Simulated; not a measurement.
A run. Input:

Input:
```yaml
crystal:
  lattice:
    - [2.7584640004, 0.0, 0.0]
    - [-1.3792320002, 2.3888998998, 0.0]
    - [0.0, 0.0, 8.8967379005]
  atoms:
    - { symbol: Re, position: [0.0, 0.0, 0.0] }
    - { symbol: Re, position: [0.0, 0.0, 0.5] }
    - { symbol: Re, position: [0.3333333333, 0.6666666667, 0.25] }
    - { symbol: Re, position: [0.6666666667, 0.3333333333, 0.75] }
kpoints:
  mp_grid: { grid: [17, 17, 5] }
basis: { xc_grid: 2 }
hamiltonian:
  xc: pbe
  dispersion: d3bj
  pseudopotentials: { kind: paw }
scf:
  occupations: { method: gaussian, width: 0.1 }
relax:
  f_tol: 0.01
  max_steps: 60
  cell: { stress_tol: 0.015 }
output: { eigenvalues: true }
```

Output (shortened):

```
Pseudopotential: Re, paw, valence charge 15
Functional definition: PBE
Crystal: 4 atoms, lattice volume = 58.627 Å³
Basis set: ecut = 420 eV, 1151 PW (Γ), exchange–correlation on 40×40×120 points (8 copies of the dense FFT grid, shifted against one another)
Bands: 36, of which v1, the nominal top of the filled ones, is band 30 counted from 1 (29 counted from 0)
Symmetry: 24 space group operations
Space group: P63/mmc (ITA 194), of the structure as read, at distance tolerance 3.9e-5 Å
k-points: 99 of 1445
SCF iter   1: F=—  HF=-43474.923264 eV  |F-HF|=—  |Δ(HF+E_count)|=         —  Δρ=9.29e-3  dr2=3.39e-2  ethr=1.77e-3  ⟨swp⟩=5.0  Hψ=12254  notcnv=0
preconditioner: auto → Kerker (q_TF=auto, 2.739 Å⁻¹)
SCF iter   2: F=—  HF=-43474.923341 eV  |F-HF|=—  |Δ(HF+E_count)|=   7.66e-5  Δρ=5.00e-3  dr2=8.30e-3  ethr=5.65e-5  ⟨swp⟩=1.7  Hψ=4537  notcnv=0
SCF iter   3: F=—  HF=-43474.923786 eV  |F-HF|=—  |Δ(HF+E_count)|=   4.44e-4  Δρ=6.28e-4  dr2=1.49e-4  ethr=1.38e-5  ⟨swp⟩=2.0  Hψ=4635  notcnv=0
SCF iter   4: F=—  HF=-43474.923796 eV  |F-HF|=—  |Δ(HF+E_count)|=   1.09e-5  Δρ=6.91e-5  dr2=2.31e-6  ethr=2.48e-7  ⟨swp⟩=2.2  Hψ=4685  notcnv=0
SCF iter   5: F=—  HF=-43474.923878 eV  |F-HF|=—  |Δ(HF+E_count)|=   8.12e-5  Δρ=1.61e-5  dr2=2.18e-7  ethr=3.85e-9  ⟨swp⟩=2.1  Hψ=5015  notcnv=0
SCF iter   6: F=-43474.923878 eV  HF=-43474.923878 eV  |F-HF|=2.83e-9  |Δ(HF+E_count)|=   2.38e-8  Δρ=2.61e-6  dr2=5.00e-9  ethr=1.67e-10  ⟨swp⟩=6.6  Hψ=12897  notcnv=0
SCF 1 converged in 6 iterations: F = -43474.923878 eV  dr2 = 5.00e-9
relax step   1: F+E_penalty+E_count = -43474.92387758 eV  Δ(F+E_penalty+E_count) = +0.000e0 eV  max|allowed force component| = 4.626e-17 eV/Å  Δτ_max = 0.0000 Å  P = -0.125 GPa  Ω = 58.627 Å³  (6 SCF iters, dr2 threshold 1.00e-7 eV, accepted)
Crystal: 4 atoms, lattice volume = 58.555 Å³
iter 1 solved again at ethr=2.83e-8 eV; its pass at ethr=3.10e-3 eV (dr2=1.70e-5 eV) is discarded
SCF iter   1: F=—  HF=-43474.923789 eV  |F-HF|=—  |Δ(HF+E_count)|=         —  Δρ=2.56e-4  dr2=2.89e-5  ethr=2.83e-8  ⟨swp⟩=3.0  Hψ=16866  notcnv=0
preconditioner: auto → Kerker (q_TF=auto, 2.739 Å⁻¹)
SCF iter   2: F=—  HF=-43474.923862 eV  |F-HF|=—  |Δ(HF+E_count)|=   7.28e-5  Δρ=1.44e-4  dr2=9.81e-6  ethr=2.83e-8  ⟨swp⟩=1.1  Hψ=3585  notcnv=0
iter 3 did not close the SCF: its close was put off for the readings that it lacked (scf_convergence_deferred on its scf_iter line)
SCF iter   3: F=-43474.923858 eV  HF=-43474.923858 eV  |F-HF|=1.96e-8  |Δ(HF+E_count)|=   3.43e-6  Δρ=1.76e-5  dr2=8.90e-8  ethr=1.64e-8  ⟨swp⟩=2.2  Hψ=4996  notcnv=0
iter 4 did not close the SCF: its close was put off for the readings that it lacked (scf_convergence_deferred on its scf_iter line)
SCF iter   4: F=-43474.923858 eV  HF=-43474.923858 eV  |F-HF|=5.82e-11  |Δ(HF+E_count)|=   1.28e-8  Δρ=1.82e-6  dr2=8.20e-10  ethr=1.48e-10  ⟨swp⟩=2.3  Hψ=5767  notcnv=0
iter 5 did not close the SCF: its close was put off for the readings that it lacked (scf_convergence_deferred on its scf_iter line)
SCF iter   5: F=-43474.923858 eV  HF=-43474.923858 eV  |F-HF|=7.28e-12  |Δ(HF+E_count)|=  1.46e-10  Δρ=3.60e-7  dr2=2.94e-11  ethr=1.37e-12  ⟨swp⟩=2.5  Hψ=5938  notcnv=0
SCF iter   6: F=-43474.923858 eV  HF=-43474.923858 eV  |F-HF|=7.28e-12  |Δ(HF+E_count)|=  1.46e-11  Δρ=5.04e-8  dr2=9.10e-13  ethr=1.00e-12  ⟨swp⟩=1.0  Hψ=7572  notcnv=0
SCF 2 converged in 6 iterations: F = -43474.923858 eV  dr2 = 9.10e-13
relax step   2: F+E_penalty+E_count = -43474.92385821 eV  Δ(F+E_penalty+E_count) = +1.937e-5 eV  max|allowed force component| = 3.932e-17 eV/Å  Δτ_max = 0.0000 Å  P = +0.345 GPa  Ω = 58.555 Å³  energy of the carried Pulay correction = +7.709e-5 eV  (6 SCF …
Crystal: 4 atoms, lattice volume = 58.607 Å³
iter 1 solved again at ethr=1.18e-8 eV; its pass at ethr=3.10e-3 eV (dr2=7.07e-6 eV) is discarded
SCF iter   1: F=—  HF=-43474.923850 eV  |F-HF|=—  |Δ(HF+E_count)|=         —  Δρ=1.65e-4  dr2=1.21e-5  ethr=1.18e-8  ⟨swp⟩=3.0  Hψ=16877  notcnv=0
preconditioner: auto → Kerker (q_TF=auto, 2.739 Å⁻¹)
SCF iter   2: F=—  HF=-43474.923930 eV  |F-HF|=—  |Δ(HF+E_count)|=   7.99e-5  Δρ=9.34e-5  dr2=4.09e-6  ethr=1.18e-8  ⟨swp⟩=1.1  Hψ=3604  notcnv=0
SCF iter   3: F=—  HF=-43474.923928 eV  |F-HF|=—  |Δ(HF+E_count)|=   1.81e-6  Δρ=1.14e-5  dr2=3.87e-8  ethr=6.81e-9  ⟨swp⟩=2.2  Hψ=4978  notcnv=0
SCF iter   4: F=—  HF=-43474.923928 eV  |F-HF|=—  |Δ(HF+E_count)|=   5.89e-9  Δρ=1.24e-6  dr2=3.38e-10  ethr=6.45e-11  ⟨swp⟩=2.3  Hψ=5851  notcnv=0
SCF iter   5: F=—  HF=-43474.923928 eV  |F-HF|=—  |Δ(HF+E_count)|=  5.82e-11  Δρ=2.26e-7  dr2=1.29e-11  ethr=1.00e-12  ⟨swp⟩=2.0  Hψ=5435  notcnv=0
SCF iter   6: F=-43474.923928 eV  HF=-43474.923928 eV  |F-HF|=2.18e-11  |Δ(HF+E_count)|=  1.46e-11  Δρ=3.92e-8  dr2=5.81e-13  ethr=1.00e-12  ⟨swp⟩=5.1  Hψ=14105  notcnv=0
SCF 3 converged in 6 iterations: F = -43474.923928 eV  dr2 = 5.81e-13
relax step   3: F+E_penalty+E_count = -43474.92392781 eV  Δ(F+E_penalty+E_count) = -5.022e-5 eV  max|allowed force component| = 9.136e-17 eV/Å  Δτ_max = 0.0000 Å  P = +0.001 GPa  Ω = 58.607 Å³  energy of the carried Pulay correction = +2.067e-5 eV  (6 SCF iters, accepted)
Crystal: 4 atoms, lattice volume = 58.607 Å³
iter 1 solved again at ethr=1.12e-8 eV; its pass at ethr=3.10e-3 eV (dr2=6.70e-6 eV) is discarded
SCF iter   1: F=—  HF=-43474.923814 eV  |F-HF|=—  |Δ(HF+E_count)|=         —  Δρ=2.86e-6  dr2=6.86e-10  ethr=1.12e-8  ⟨swp⟩=3.9  Hψ=22355  notcnv=0
preconditioner: auto → Kerker (q_TF=auto, 2.739 Å⁻¹)
SCF iter   2: F=—  HF=-43474.923895 eV  |F-HF|=—  |Δ(HF+E_count)|=   8.11e-5  Δρ=1.57e-6  dr2=2.03e-10  ethr=1.14e-12  ⟨swp⟩=3.0  Hψ=7673  notcnv=0
SCF iter   3: F=—  HF=-43474.923895 eV  |F-HF|=—  |Δ(HF+E_count)|=  5.82e-11  Δρ=4.37e-7  dr2=1.44e-11  ethr=1.00e-12  ⟨swp⟩=1.0  Hψ=3564  notcnv=0
iter 4 did not close the SCF: its close was put off for the readings that it lacked (scf_convergence_deferred on its scf_iter line)
SCF iter   4: F=-43474.923895 eV  HF=-43474.923895 eV  |F-HF|=0.00e0  |Δ(HF+E_count)|=  1.46e-11  Δρ=3.48e-8  dr2=2.06e-13  ethr=1.00e-12  ⟨swp⟩=1.0  Hψ=3564  notcnv=0
iter 5 did not close the SCF: its close was put off for the readings that it lacked (scf_convergence_deferred on its scf_iter line)
SCF iter   5: F=-43474.923895 eV  HF=-43474.923895 eV  |F-HF|=7.28e-12  |Δ(HF+E_count)|=  7.28e-12  Δρ=4.77e-9  dr2=7.51e-15  ethr=1.00e-12  ⟨swp⟩=1.0  Hψ=3564  notcnv=0
iter 6 did not close the SCF: its close was put off for the readings that it lacked (scf_convergence_deferred on its scf_iter line)
SCF iter   6: F=-43474.923895 eV  HF=-43474.923895 eV  |F-HF|=7.28e-12  |Δ(HF+E_count)|=  1.46e-11  Δρ=1.51e-9  dr2=7.44e-16  ethr=1.00e-12  ⟨swp⟩=1.0  Hψ=3564  notcnv=0
iter 7 did not close the SCF: its close was put off for the readings that it lacked (scf_convergence_deferred on its scf_iter line)
SCF iter   7: F=-43474.923895 eV  HF=-43474.923895 eV  |F-HF|=0.00e0  |Δ(HF+E_count)|=  1.46e-11  Δρ=7.77e-10  dr2=1.57e-16  ethr=1.00e-12  ⟨swp⟩=1.0  Hψ=3564  notcnv=0
SCF iter   8: F=-43474.923895 eV  HF=-43474.923895 eV  |F-HF|=1.46e-11  |Δ(HF+E_count)|=    0.00e0  Δρ=2.55e-10  dr2=1.60e-17  ethr=1.00e-12  ⟨swp⟩=1.2  Hψ=7558  notcnv=0
SCF 4 converged in 8 iterations: F = -43474.923895 eV  dr2 = 1.60e-17
relax step   4: F+E_penalty+E_count = -43474.92389512 eV  Δ(F+E_penalty+E_count) = +3.269e-5 eV  max|allowed force component| = 9.252e-17 eV/Å  Δτ_max = 0.0000 Å  P = +0.001 GPa  Ω = 58.607 Å³  stress off target by 3.63e-3 GPa  SCF on the basis re-selected at …
basis re-selected at this cell: Δ(F+E_penalty+E_count) = +3.269e-5 eV, ΔP = +0.000 GPa vs the last step
the relaxation is at rest under the 24 symmetry operations that the run kept from its start: a minimum is not shown …
SCF converged after 8 iterations
Stability not checked: this state was not tested for a lower state beside it, because too few of the mixer's solves of this state at the end of the SCF gave a …
Free energy (F): -43474.923895 eV
Harris-Foulkes:  -43474.923895 eV  (|F-HF|=1.46e-11)
Internal energy: -43474.911983 eV  (E = F + TS)
E sigma→0 (E₀):  -43474.917939 eV
Entropy (-TS):   -0.011912 eV (-2.978 meV/atom)
Fermi energy:    24.207704 eV
--- Per-component energies (eV) ---
  E_band       = -279.003923
  E_kinetic    = 2167.331756
  E_local      = -3015.923003  (includes V_loc(G=0)·N_el)
  E_nonlocal   = 193.733743
  E_hartree    = 1083.927900
  E_xc         = -1617.194902
  E_vxc        = -1218.001960  (∫ρ·V_xc dr)
  E_paw        = -34636.032238  (= ΣΔE_a)
  E_vpaw       = -573.999955  (= ΣTr[D̂ρ^β])
  E_aug_tail   = -0.000305  (compensation charges beyond the density's cutoff)
  E_ewald      = -7648.121485
  E_disp       = -2.633449  (pairwise vdW)
  E_smearing   = -0.011912  (= −TS)
  E_closure    = 0.000000  (closes the sum)
  Σ components = -43474.923895   (vs F -43474.923895, Δ=0.00e0)
  [band-id]    e_kinetic+e_local+e_nonlocal+2·e_hartree+e_vxc+e_vpaw+e_augmentation_tail = -279.003923   (vs E_band -279.003923, Δ=1.23e-7)
--- Forces (eV/Å), atoms counted from 1 ---
  atom   1  Re     0.00000000     0.00000000     0.00000000
  atom   2  Re     0.00000000     0.00000000     0.00000000
  atom   3  Re     0.00000000     0.00000000     0.00000000
  atom   4  Re     0.00000000     0.00000000     0.00000000
  max |Σ_I F_I| component: 1.85e-17 eV/Å
--- Stress (GPa, compression-positive) ---
       -0.000681       0.000000       0.000000
        0.000000      -0.000681       0.000000
        0.000000       0.000000       0.003629
  P = ⅓ Tr σ = 0.0008 GPa (0.008 kbar)
--- Band table (eV; the first three rows and the last of 99) ---
  k-point 0: bands = ["-55.6635", "-55.6188", "-55.5751", "-55.5298", "-18.2040", "-17.6369", "-17.5375", "-17.1210", "-17.1210", "-17.0326", "-17.0326", "-17.0320", "-17.0320", "-16.9422", "-16.9422", "-16.9262", "14.2201", "16.5581", "16.6246", "17.4700", …
  k-point 1: bands = ["-55.6607", "-55.6263", "-55.5676", "-55.5327", "-18.1749", "-17.7878", "-17.3824", "-17.1167", "-17.1167", "-17.0599", "-17.0599", "-17.0046", "-17.0046", "-16.9595", "-16.9467", "-16.9467", "14.3416", "15.9149", "17.1140", "17.4764", …
  k-point 2: bands = ["-55.6524", "-55.6400", "-55.5537", "-55.5412", "-18.0901", "-17.9567", "-17.2024", "-17.1042", "-17.1042", "-17.0846", "-17.0846", "-17.0554", "-16.9795", "-16.9795", "-16.9595", "-16.9595", "14.6950", "15.2432", "17.3890", "17.4734", …
  k-point 98: bands = ["-55.5344", "-55.5343", "-55.4896", "-55.4895", "-17.9205", "-17.9141", "-17.8607", "-17.8058", "-17.6938", "-17.6722", "-17.6127", "-17.5711", "-17.2994", "-17.2833", "-17.2416", "-17.1854", "19.0874", "19.0997", "19.6587", "19.7548", …
--- Relaxed structure (3 steps of the walk, 2 accepted, 1 SCFs on fresh bases) ---
  F+E_penalty+E_count = -43474.92389512 eV   max|allowed force component| = 9.252e-17 eV/Å   (the final SCF, on the basis selected at the relaxed cell)
  cell:  # Å, volume = 58.6074 Å³
    - [2.7576275593348907, 0.0, 0.0]
    - [-1.3788137796674453, 2.388175520560095, 0.0]
    - [0.0, 0.0, 8.899194744715539]
  atoms:
    - { symbol: Re, position: [0.0, 0.0, 0.0] }
    - { symbol: Re, position: [0.0, 0.0, 0.49999999999999994] }
    - { symbol: Re, position: [0.33333333333333326, 0.6666666666666666, 0.24999999999999997] }
    - { symbol: Re, position: [0.6666666666666667, 0.33333333333333326, 0.7499999999999999] }
```

Cost: roughly 27 core-seconds on shared cores.

Space group P6_3/mmc (dhcp (α-La type)). The first step of the workflow began from a Materials Project structure, measured or hypothetical. Its sites differ from those of the usual phase in this space group: another stacking or structure type. The PBE+D3(BJ) relaxation kept the symmetry of its start; its stability against distortions is not shown here. The run is not spin-polarised. The pairwise dispersion correction was not fitted to metals. Scalar-relativistic: spin–orbit coupling is off unless named, which matters more the heavier the elements.

Potentials: the later of the program's two PAW sets.

The program is a plane-wave DFT code.
